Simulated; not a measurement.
Simulated powder pattern, Cu Kα, λ = 1.54184 Å (kinematic, ideal powder, no thermal factors, no anomalous dispersion; the 30 strongest lines at most, above 1 %, up to 2θ = 90°):

| 2θ (°) | I/Imax (%) |
|---|---|
| 22.34 | 20 |
| 31.80 | 100 |
| 39.21 | 7.0 |
| 45.59 | 19 |
| 51.34 | 10 |
| 56.65 | 39 |
| 66.45 | 12 |
| 71.06 | 5.0 |
| 75.55 | 17 |
| 79.95 | 2.9 |
| 84.29 | 4.4 |
| 88.60 | 2.4 |

The pattern belongs to a structure relaxed with plane-wave PAW PBE+D3(BJ).

The compound is TlBr.

### Question
Give the crystal system and the lattice parameters.

### Answer
cubic, Pm-3m; a = 3.980 Å.

The cell was relaxed with PBE+D3(BJ) under the symmetry of its start; phonons on a q-mesh show no instability. Spin–orbit coupling is left out wherever it is not named.

Potentials: the later of the program's two PAW sets.
